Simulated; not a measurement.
Mn4N:
```yaml
crystal:
  lattice:
    - [3.68565, 0.00000, 0.00000]
    - [0.00000, 3.68565, 0.00000]
    - [0.00000, 0.00000, 3.68565]
  atoms:
    - { symbol: Mn, position: [0.00000, 0.00000, 0.00000] }
    - { symbol: Mn, position: [0.50000, 0.50000, 0.00000] }
    - { symbol: Mn, position: [0.00000, 0.50000, 0.50000] }
    - { symbol: Mn, position: [0.50000, 0.00000, 0.50000] }
    - { symbol: N, position: [0.50000, 0.50000, 0.50000] }
```
The run is spin-polarised; directions of the spins, atom by atom: ↑ ↓ ↓ ↓ 0.

This is the PBEsol-relaxed structure.

**Question.** All from DFT-PBEsol with PAW potentials, unless another level is named. Estimate the electronic character.

**Answer.** metallic (no gap).

**Question.** What about the formation energy from the elements (no fitted shifts)?

**Answer.** -0.20 eV/atom.

**Question.** Next, the density of states at the Fermi level?

**Answer.** 1.1 states/eV per atom (mean over ±0.08 eV).

Space group Pm-3m. The first step of the workflow began from a Materials Project structure, measured or hypothetical; the Crystallography Open Database copy checked does not list it. Whether it is the stable phase at ambient conditions was not checked. The PBEsol relaxation kept the symmetry of its start, as lowered by the spin order; its stability against distortions is not shown here. The final state is ferrimagnetic, chosen from 5 collinear starts compared on coarse meshes (ties went to the first, and starts can fall back to one state), not a proven ground state. The volume lies well below that of the usual cell of this phase: another minimum, or an error of the functional. No Hubbard U is applied. The references are the lowest solids computed at this level, not always the standard phases (solids in place of the gases).

Potentials: the earlier of the program's two PAW sets. The files were generated under PBE; for other functionals the program regenerates the frozen cores, and for LDA and PBEsol the local potential too.
